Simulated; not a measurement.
NbP (CsCl type), relaxed and computed with several functionals (plane waves, PAW). Much of their spread follows the volume that each gives.

| functional | V (Å³/atom) | B₀ by P(V) fit (GPa) |
|---|---|---|
| PBEsol | 14.59 | 207 |
| r²SCAN | 15.00 | 195 |
| PBE | 15.03 | ? |
| LDA | 14.36 | 215 |

### Question
Fit a straight line to ln B₀ against ln V and predict the withheld value.

### Answer
Least squares on the 3 shown rows: ln B₀ = -2.23 × ln V + (11.311), with a scatter well under 1 %, which says little with three points and two fitted parameters. For PBE this gives 194. The run itself gave 191, slightly softer than the line. PBE and r²SCAN give nearly the same volume but B₀ of 191 and 195, so volume alone doesn't fix B₀.

Constructed cells (a structure type filled with these elements, in neither database checked): NbP, CsCl type. All cells were relaxed under the symmetry of their starts (and spin orders); stability against distortions was not tested throughout. Rows with no word on spin ran without spin polarisation. Scalar-relativistic: spin–orbit coupling is off unless named, which matters more the heavier the elements.

Potentials: the later of the program's two PAW sets.

The program is a plane-wave DFT code.
